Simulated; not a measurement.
The relaxed structure here is a generated cell of Pt: the first start was made by a random draw of sites in a space group, and the end was not matched to a known phase here, so it may be hypothetical. Known forms of Pt include space group No. 225.

A relaxed structure of Pt. Space group Fd-3m (No. 227). The numbers are results of PBEsol (plane waves to 420 eV, PAW, scalar-relativistic), not measurements.

```cif
data_Pt16
_chemical_formula_sum 'Pt16'
_space_group_name_H-M_alt 'Fd-3m :1'
_space_group_IT_number 227
_space_group_name_Hall 'F 4d 2 3 -1d'
_cell_length_a 7.28115
_cell_length_b 7.28115
_cell_length_c 7.28115
_cell_angle_alpha 90.000
_cell_angle_beta 90.000
_cell_angle_gamma 90.000
loop_
_atom_site_label
_atom_site_type_symbol
_atom_site_symmetry_multiplicity
_atom_site_Wyckoff_symbol
_atom_site_fract_x
_atom_site_fract_y
_atom_site_fract_z
_atom_site_occupancy
Pt1 Pt 16 d 0.62500 0.62500 0.62500 1
```
(The calculation used a cell of 4 atoms; values per cell refer to that cell.)

```yaml
volume_per_atom: 24.13 Å³
band_gap: no gap (metallic)
Density of states at the Fermi level: about 1.8 states/eV/atom (0.05 eV Fermi–Dirac broadening, 11×11×11 k-mesh)
shortest_distances: Pt–Pt 2.57 Å
k-mesh: 11×11×11
```

Band energies at high-symmetry points (eV from the Fermi level; labels of this space group; no spin-orbit coupling), from −5 eV up to 4.3 eV:

```tsv
point	energies
Γ	-4.68 -4.41 -4.41 -3.32 -3.32 -3.32 -0.28 -0.28 -0.28 -0.24 -0.24 -0.24 -0.02 -0.02 2.07 2.19 2.19 2.19 4.09 4.09 4.09
X	-4.09 -4.09 -3.86 -3.86 -2.54 -2.54 -2.32 -2.32 -2.08 -2.08 -2.05 -2.05 -1.92 -1.92 -1.25 -1.25 -0.41 -0.41 -0.13 -0.13
U	-4.51 -4.42 -3.78 -3.44 -3.28 -2.80 -2.79 -2.70 -2.60 -1.85 -1.83 -1.63 -1.08 -1.04 -0.97 -0.92 -0.51 -0.35 -0.10 0.12 1.83
K	-4.51 -4.42 -3.78 -3.44 -3.28 -2.80 -2.79 -2.70 -2.60 -1.85 -1.83 -1.63 -1.08 -1.04 -0.97 -0.92 -0.51 -0.35 -0.10 0.12 1.83
L	-4.98 -4.98 -4.72 -3.75 -3.73 -2.93 -2.93 -2.75 -2.75 -2.19 -2.17 -1.81 -1.81 -1.54 -1.54 -0.37 -0.37 -0.30 -0.08 -0.08 2.19 3.58
W	-4.52 -4.52 -3.43 -3.43 -3.29 -3.29 -2.43 -2.43 -2.22 -2.22 -2.00 -2.00 -1.35 -1.35 -0.80 -0.80 -0.33 -0.33 0.26 0.26 2.23 2.23
```

No spin polarisation in the result.

The run could not lose the symmetry of its start, so the end can be a saddle point.

All atoms sit on sites fixed by symmetry, so only the cell could relax.
